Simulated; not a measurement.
# How much do the gradients of S4I2O15 depend on the method?

Cell: a computed structure from the Materials Project (it need not be an observed phase).

```cif
data_structure
_symmetry_space_group_name_H-M 'P 1'
_symmetry_Int_Tables_number 1
_cell_length_a 5.4514
_cell_length_b 6.6770
_cell_length_c 9.0782
_cell_angle_alpha 95.889
_cell_angle_beta 94.459
_cell_angle_gamma 109.144
_cell_volume 308.33
loop_
_atom_site_label
_atom_site_type_symbol
_atom_site_fract_x
_atom_site_fract_y
_atom_site_fract_z
_atom_site_occupancy
S1 S 0.71599 0.32376 0.86027 1
S2 S 0.55175 0.78865 0.23284 1
S3 S 0.36818 0.34832 0.28804 1
S4 S 0.12443 0.83464 0.64229 1
I5 I 0.05048 0.34593 0.56628 1
I6 I 0.84852 0.81666 0.95179 1
O7 O 0.88339 0.82134 0.71836 1
O8 O 0.02178 0.62173 0.52269 1
O9 O 0.93126 0.55254 0.93114 1
O10 O 0.37352 0.42328 0.45782 1
O11 O 0.71242 0.32648 0.69447 1
O12 O 0.13371 0.17929 0.23369 1
O13 O 0.33272 0.54633 0.21135 1
O14 O 0.78921 0.75125 0.17139 1
O15 O 0.33690 0.82883 0.74058 1
O16 O 0.61948 0.33881 0.27083 1
O17 O 0.16710 0.00160 0.54885 1
O18 O 0.46729 0.31133 0.90339 1
O19 O 0.61142 0.86026 0.38766 1
O20 O 0.84517 0.18325 0.91119 1
O21 O 0.43291 0.89092 0.13441 1
```

Atom numbers follow the list; atoms alike are taken as one site, whose name carries the number of the first.

First run. Computed with an electronic-structure code: DFT, PBE, plane waves and PAW, scalar-relativistic, 420 eV cutoff, Γ-centred 5×4×3 k-points, Fermi–Dirac smearing 0.02 eV.

```tsv
site	atom	V_zz (10²¹ V/m²)	η
S1	1	5.72	0.95
S2	2	-7.94	0.84
S4	4	-5.70	0.76
I5	5	-207.4	0.10
I6	6	-213.8	0.10
O7	7	14.49	0.44
O8	8	16.93	0.74
O9	9	16.63	0.73
O10	10	15.23	0.55
O11	11	13.77	0.40
O14	14	14.14	0.64
O15	15	11.08	0.15
O17	17	12.40	0.27
O20	20	12.96	0.20
```

Second run. The same atoms and settings, except that spin–orbit coupling is included (fully relativistic PAW files).

(1) Given the first result, estimate the second.

## Answers

(1) 

```tsv
site	atom	V_zz	η	change of V_zz
S1	1	5.73	0.95	+0.01
S2	2	-7.92	0.84	+0.02
S4	4	-5.69	0.76	+0.01
I5	5	-203.4	0.10	+4.07
I6	6	-209.3	0.10	+4.55
O7	7	14.45	0.44	-0.04
O8	8	16.84	0.74	-0.09
O9	9	16.53	0.73	-0.10
O10	10	15.19	0.55	-0.04
O11	11	13.75	0.39	-0.02
O14	14	14.10	0.63	-0.04
O15	15	11.08	0.15	0.00
O17	17	12.38	0.27	-0.02
O20	20	12.94	0.20	-0.02
```

The largest change of V_zz is on I6, from -213.8 to -209.3. In per cent, |V_zz| changes by 0 on S, -2 on I, -1 to 0 on O (all sites that start above 0.5). The table leaves out 7 of the 21 sites, with |V_zz| up to 16.56; their tensors move by 0.04 at most along any direction. The statements above cover all sites.

At this cell the PBE pressure is 7 GPa, so with PBE the cell would grow if it were relaxed. The entry's cell may itself be off.
For the first run: The largest force is 1.3 eV/Å, so the atoms aren't at the calculated equilibrium and relaxing them would move these values.
For the second run: The largest force is 1.3 eV/Å, so the atoms aren't at the calculated equilibrium and relaxing them would move these values.

Run times: of two timed runs behind this (inputs of 21 atoms), the shorter took 2.8 min of wall time and the longer 23 min, on 2 threads of Arm Neoverse N1. Launch command: `dft run input.yaml --threads 2 --pin off --max-ram 5120MiB --backend cpu --events-out ev --progress --plain --runs-dir out`. The hosts were shared, so the times are rough. The program was a development build.
